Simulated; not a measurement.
**LiCd$_{3}$: what symmetry allows forces and stress to be**

```xyz
4
Lattice="0.0000 3.3967 3.3967 3.3967 0.0000 3.3967 3.3967 3.3967 0.0000" Properties=species:S:1:pos:R:3 pbc="T T T"
Li    0.2250    0.0000    0.0000
Cd    1.6984    1.6984    1.6984
Cd    5.0951    5.0951    5.0951
Cd    3.3967    3.3967    3.3967
```

Computed with DFT PBEsol, scalar-relativistic, plane waves, PAW.

Cutoff 420 eV; k points 10×10×10 on the computed 4-atom cell (Γ-centred); Gaussian smearing, width 0.10 eV; no spin polarisation.

This distorted cell has space group I4mm, with 8 operations.

Without a calculation: in which directions can each atom feel a force?

A force must be left unchanged by every operation that keeps its atom in place, so it lies in the space that those operations leave fixed. Atoms that the group maps onto each other feel forces of one size.
| atom | site symmetry | operations at the site | equivalent to atom | allowed force (Cartesian) |
| --- | --- | --- | --- | --- |
| Li1 | 4mm | 8 | 1 | along (1.00, 0.00, 0.00) |
| Cd2 | 2mm. | 4 | 2 | along (1.00, 0.00, 0.00) |
| Cd3 | 2mm. | 4 | 2 | along (1.00, 0.00, 0.00) |
| Cd4 | 4mm | 8 | 4 | along (1.00, 0.00, 0.00) |

That leaves 3 independent force components of 12, tied by 1 condition that the forces sum to zero, so 2 remain. A relaxation in this cell that keeps the symmetry moves the atoms in these directions alone.

And the stress tensor?

It must be invariant under the point group, which leaves 2 independent components: yz, xz, xy vanish; yy = zz.

Do the computed values obey this?

Yes. Forces (eV/Å):
```
Li1 -0.367  0.000  0.000
Cd2  0.165  0.000  0.000
Cd3  0.165  0.000  0.000
Cd4  0.037  0.000  0.000
```

Stress (GPa, compression positive, xx yy zz yz xz xy): -1.31 -1.24 -1.24 0.00 0.00 0.00. The program imposes the same operations on density, forces and stress, so this confirms the analysis and is no independent test of the calculation.

The PBEsol single point behind this (4 atoms in its input) took 7.2 s of wall time on one thread (processor not recorded). Command: `dft run input.yaml --threads 1 --pin off --max-ram 1331MiB --backend cpu --events-out ev --progress --plain --runs-dir out`. The program was a development build.
